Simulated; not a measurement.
# A decomposition energy, worked out: Ca4SiSe2

Level of theory: DFT PBE, scalar-relativistic, plane waves, PAW. Settings: cutoff 420 eV, Γ-centred meshes spaced at most about 0.3 Å⁻¹, and about 0.25 Å⁻¹ or finer for metals (2π included), Gaussian smearing. No spin polarisation.

The zero of energy is the elements' standard structures at the same level; no fitted shifts are applied.

These are static total energies at zero pressure. The reference form of Se is held partly by dispersion forces, which this level lacks.

A trial structure of Ca4SiSe2 (reached from: random cell; relaxed: space group P-3m1 (No. 164), a = 4.450 Å, c = 12.521 Å) has a formation energy of -1.003 eV/atom. At its composition the lowest mixture among the elements and 9 reference phases computed alike (others may be missing) consists of these:

```
       phase             source  ΔE_f (eV/atom)
CaSe (Fm-3m)      textbook type          -2.031
Ca2Si (Pnma)  Materials Project          -0.465
```

Problem. Write the balanced decomposition and find its energy per atom, per formula unit and per mole of formula units.

Solution. Balancing Ca, Si and Se gives Ca4SiSe2 → 2 CaSe + Ca2Si. The left side holds 7 atoms, and the products take 4/7 (CaSe) and 3/7 (Ca2Si) of them. The mixture therefore lies at 4/7 × (-2.031) + 3/7 × (-0.465) = -1.360 eV/atom. The reaction energy is -1.360 − (-1.003) = -0.357 eV/atom. Times 7 atoms that is -2.499 eV per Ca4SiSe2, and times 96.485 it is -241 kJ per mole of Ca4SiSe2. Decomposition is downhill, so the trial structure is unstable against this mixture.
